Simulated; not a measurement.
**Ge₂H as a free-standing sheet: computed properties**

Ge₂H:
```xyz
12
Lattice="4.0683 0.0000 0.0000 0.0000 7.8765 0.0000 0.0000 0.0000 41.0000" Properties=species:S:1:pos:R:3 pbc="T T F"
H      0.0000     4.7848    17.2745
Ge     0.0000     5.5481    18.6301
H      0.0000     0.5837    16.8676
Ge     0.0000     0.1551    18.3605
Ge     2.0342     5.0469    19.9626
Ge     2.0342     0.8348    19.5774
Ge     2.0342     7.0417    21.4226
Ge     2.0342     2.8295    21.0374
H      0.0000     7.2927    24.1324
Ge     0.0000     7.7213    22.6395
H      0.0000     3.0917    23.7255
Ge     0.0000     2.3283    22.3699
```
The layer is periodic in x and y and isolated along z.

Method: the unnamed program at the PBE level (PAW). Lattice and atoms are relaxed at this level; other levels are named.

### Structure

| Quantity | Result |
|---|---|
| In-plane lattice | a = 4.068 Å, b = 7.876 Å |
| Distance between the outermost nuclei | 7.26 Å |

### Electronic structure

| Property | Result |
|---|---|
| Band gap | 1.10 eV (indirect) |
| Valence-band maximum | at Y |
| Conduction-band minimum | at X |
| Ionisation potential (Kohn–Sham) | 4.73 eV |
| Electron affinity (Kohn–Sham) | 3.64 eV |
| Electron effective mass, in the valley at X | 0.44 along x, 0.088 along y (mₑ) |
| Hole effective mass, in the valley at Y | 0.073 along x, 1.0 along y (mₑ) |
| Electron effective mass with spin–orbit coupling, in the valley at X | 0.44 along x, 0.088 along y (mₑ) |
| Hole effective mass with spin–orbit coupling, in the valley at Y | 0.074 along x, 1.0 along y (mₑ) |
| Gap with spin–orbit coupling | 1.09 eV |

Space group P2/m (H-ended (001) 2×1 sheet of 4 planes). The layer was typed in or built on a layer type; whether it exists free-standing was not checked. The cell was relaxed with PBE under the symmetry of its start; its stability against distortions is not shown here. Spin–orbit coupling is left out wherever it is not named.

Potentials: the later of the program's two PAW sets.
